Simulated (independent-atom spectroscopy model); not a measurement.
Model calculation of the refractive index n = 1 − δ + i β from Henke atomic scattering factors, independent atoms; the tables cover 30 eV to 30 keV.

The intended calculation: LaC₂, density 5.32 g/cm³, photon energy 6403.8 eV.

Q: This was typed. What does the program do?

```yaml
formula: LaC2
density: 0.532   # g/cm3
photon_energy: 6403.8   # eV
```

A: It runs and returns δ = 2.064e-06, β = 4.606e-07. The density was typed ten times too small, and δ and β scale with it. The sound input gives δ = 2.064e-05 and β = 4.606e-06.
